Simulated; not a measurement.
Input:

Te2Ru:
```xyz
6
Lattice="5.3476 0.0000 0.0000 0.0000 6.4667 0.0000 0.0000 0.0000 4.0676" Properties=species:S:1:pos:R:3 pbc="T T T"
Te     1.1849     2.3698     0.0000
Te     4.1627     4.0969     0.0000
Te     3.8587     0.8636     2.0338
Te     1.4889     5.6032     2.0338
Ru     0.0000     0.0000     0.0000
Ru     2.6738     3.2334     2.0338
```

This is the PBE-relaxed structure. Tensor components refer to the Cartesian frame of this cell.

Problem. All from PBE in a plane-wave PAW code, unless another level is named. Predict the band gap.

Solution. 0.28 eV (indirect).

Problem. Next, the smallest direct gap on the standard path?

Solution. 1.03 eV.

Problem. Give the conduction-band minimum.

Solution. at T (k = 0.000, 0.500, 0.500).

Problem. Predict the valence-band maximum.

Solution. on the Γ–X line, 70 % of the way from Γ (k = 0.352, 0.000, 0.000).

Space group Pnnm. The first step of the workflow began from a Materials Project structure, measured or hypothetical; the Crystallography Open Database files this formula in space group No. 58, but the cells were not matched. Its standing as an ambient phase is unchecked. The PBE relaxation kept the symmetry of its start; whether a distortion lowers the energy is not shown. The run is not spin-polarised. Scalar-relativistic: spin–orbit coupling is off unless named, which matters more the heavier the elements.

Potentials: the later of the program's two PAW sets.
